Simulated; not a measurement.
**RaBr2 in the MoSi2-type structure**

Computed with an electronic-structure code (plane waves, PAW, 600 eV cutoff): PBEsol, scalar-relativistic, no spin polarisation, Γ-centred 8×8×8 mesh, 0.05 eV Gaussian smearing; PAW files: the program's generated set soft_2.

```
Ra Br
1.0
    -2.16623    2.16623    5.20572
     2.16623   -2.16623    5.20572
     2.16623    2.16623   -5.20572
Ra Br
1 2
Direct
  0.00000 0.00000 0.00000
  0.34107 0.34107 0.00000
  0.65893 0.65893 0.00000
```

This is a trial structure made by placing the elements on a prototype's sites, so it needn't be the stable form.

The cell has space group I4/mmm (read at 0.01 Å). In it the stress is 0.04, 0.04, -0.08, 0.00, 0.00, 0.00 GPa, so the shape isn't fully relaxed, and the largest force component 0.002 eV/Å. Each change below starts from this cell, without further relaxation. Stress is in GPa, positive in compression, in the order xx, yy, zz, yz, xz, xy; energies are counted from the cell above.

What happens when atom 3 (Br) is moved by 0.02 Å along z?

The energy changes by 0.8 meV per cell, and the force on it along the shift is -0.078 eV/Å (−F/u = 3.88 eV/Å²). Stress: 0.04, 0.04, -0.26, 0.00, 0.00, 0.00. The gap on the mesh goes from 2.55 eV to 2.58 eV.
```
atom  Fx (eV/Å)     Fy      Fz
 Ra1      0.000  0.000   0.019
 Br2      0.000  0.000   0.058
 Br3      0.000  0.000  -0.078
```

What stress follows from an engineering strain of 1 % in yz, atoms carried along?

0.05, 0.05, -0.08, -0.12, 0.00, 0.00 GPa; the energy changes by 0.4 meV per cell.
The change of the stress over the strain gives a clamped-atom stiffness of about 11.6 GPa for this component.

Semilocal functionals underestimate band gaps, commonly by a third or more. These numbers lack spin–orbit coupling.

Timing: 3 timed runs behind this (PBEsol single point; inputs of 3 atoms) needed 9.3 to 17 s of wall time each, on 4 threads of Intel Xeon Platinum 8488C (Sapphire Rapids). Launch command: `dft run input.yaml --threads 4 --pin off --max-ram 4096MiB --backend cpu --events-out ev --progress --plain --runs-dir out`. The hosts were shared, and the program was a development build.
